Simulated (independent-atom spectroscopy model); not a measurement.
# MgV₂O₂F₆: neutron scattering length density

Material: MgV₂O₂F₆, density 2.816 g/cm³ (from a DFT-relaxed cell). Calculated from tabulated bound coherent scattering lengths (real part) and cross sections, with absorption scaled as 1/v; nuclear scattering only.

Wavelength 1.798 Å.

```
Scattering length density                                : 3.12 × 10⁻⁶ Å⁻²
Critical q                                               : 0.0125 Å⁻¹
Absorption coefficient                                   : 0.0641 cm⁻¹
Incoherent coefficient                                   : 0.0638 cm⁻¹
N × coherent cross section (no crystal structure)        : 0.226 cm⁻¹
1/e length, absorption and incoherent                    : 78.2 mm
X-ray scattering length density at Cu Kα (rₑNΣf₁, Henke) : 22.6 × 10⁻⁶ Å⁻²
```
